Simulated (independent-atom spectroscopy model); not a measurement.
## Data sheet for ThPb₃ from an independent-atom model

Density 12.387 g/cm³ (from a cell in the Crystallography Open Database); formula mass 854 g/mol; mass fractions Th 27.2 %, Pb 72.8 %.

**Electron backscattering and penetration.** Monte Carlo simulation with 6000 electron tracks, free-atom Dirac elastic cross sections and the Joy-Luo stopping power; no straggling, secondaries or channelling.

Beam tilt 0° from the normal.

| beam (keV) | backscatter coefficient | mean exit energy / beam energy | depth holding 99 % of tracks (nm) | median deposition depth (nm) | radius holding 90 % of exits (nm) |
| --- | --- | --- | --- | --- | --- |
| 5 | 0.47 | 0.75 | 110 | 31 | 53 |
| 7 | 0.47 | 0.76 | 180 | 49 | 85 |
| 25 | 0.48 | 0.78 | 1200 | 330 | 600 |

**Microprobe k-ratios.** k-ratios are calculated against notional pure-element standards by Monte Carlo with 8000 tracks; absorption is included, secondary fluorescence is not, and H to Be give no line.

Beam 25 keV at normal incidence, take-off angle 52.5°.

| line | mass share (%) | k-ratio | k / mass fraction | escaping fraction | mean depth (nm) |
| --- | --- | --- | --- | --- | --- |
| Th Mα | 27.2 | 0.187 | 0.69 | 0.50 | 330 |
| Pb Mα | 72.8 | 0.708 | 0.97 | 0.63 | 340 |

Of two timed runs behind this (inputs of 4 atoms), the shorter took 1.1 s of wall time and the longer 1.2 s, on one thread of Intel Xeon at 2.6 GHz (Ice Lake). The hosts were shared, so the times are rough.
